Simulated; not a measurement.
Starting cell, SrSnO$_{3}$ (cubic perovskite):

```
CELL_PARAMETERS angstrom
      4.06001     0.00000     0.00000
      0.00000     4.06001     0.00000
      0.00000     0.00000     4.06001
ATOMIC_POSITIONS crystal
  Sr 0.50000 0.50000 0.50000
  Sn 0.00000 0.00000 0.00000
  O  0.50000 0.00000 0.00000
  O  0.00000 0.50000 0.00000
  O  0.00000 0.00000 0.50000
```

In this cell atom 3 (O, nearest neighbour Sn at 2.030 Å; its periodic images, 4.1 Å or more away, move with it) is moved by s along Cartesian [111], unit vector (0.577, 0.577, 0.577); all other atoms and the cell stay fixed.

These are r2SCAN (plane waves to 500 eV, PAW, scalar-relativistic) values and carry that method's errors. k mesh 7×7×7 (Γ-centred), Fermi-Dirac smearing 0.05 eV. E stands for the smeared free energy. F∥ is the force on the atom along that direction. F⊥ is the part of the force across the line. SrSnO3 was relaxed with its symmetry unable to fall. This is one of several known forms of SrSnO3; the measured ambient cells at hand have space group No. 62. The zero of ΔE is the undisplaced structure.

```json
[
 {"s (Å)": "-0.200", "F∥ (eV/Å)": "2.109", "ΔE (eV/cell)": "0.2101", "|F⊥| (eV/Å)": "2.330"},
 {"s (Å)": "-0.160", "F∥ (eV/Å)": "1.683", "ΔE (eV/cell)": "0.1342", "|F⊥| (eV/Å)": "1.840"},
 {"s (Å)": "-0.120", "F∥ (eV/Å)": "1.259", "ΔE (eV/cell)": "?", "|F⊥| (eV/Å)": "1.366"},
 {"s (Å)": "-0.080", "F∥ (eV/Å)": "0.838", "ΔE (eV/cell)": "0.0335", "|F⊥| (eV/Å)": "0.904"},
 {"s (Å)": "-0.040", "F∥ (eV/Å)": "0.419", "ΔE (eV/cell)": "?", "|F⊥| (eV/Å)": "0.450"},
 {"s (Å)": "0.000", "F∥ (eV/Å)": "0.000", "ΔE (eV/cell)": "0.0000", "|F⊥| (eV/Å)": "0.000"},
 {"s (Å)": "0.040", "F∥ (eV/Å)": "-0.419", "ΔE (eV/cell)": "?", "|F⊥| (eV/Å)": "0.450"},
 {"s (Å)": "0.080", "F∥ (eV/Å)": "-0.838", "ΔE (eV/cell)": "0.0335", "|F⊥| (eV/Å)": "0.904"},
 {"s (Å)": "0.120", "F∥ (eV/Å)": "-1.259", "ΔE (eV/cell)": "?", "|F⊥| (eV/Å)": "1.366"},
 {"s (Å)": "0.160", "F∥ (eV/Å)": "-1.683", "ΔE (eV/cell)": "0.1342", "|F⊥| (eV/Å)": "1.840"},
 {"s (Å)": "0.200", "F∥ (eV/Å)": "-2.109", "ΔE (eV/cell)": "0.2101", "|F⊥| (eV/Å)": "2.330"}
]
```

Some entries are withheld; supply them.


- -0.120, ΔE (eV/cell): 0.0754
- -0.040, ΔE (eV/cell): 0.0084
- 0.040, ΔE (eV/cell): 0.0084
- 0.120, ΔE (eV/cell): 0.0754

(For displaced atoms, the force is minus the slope of the energy, and its curvature is a force constant, which sets phonon frequencies.)
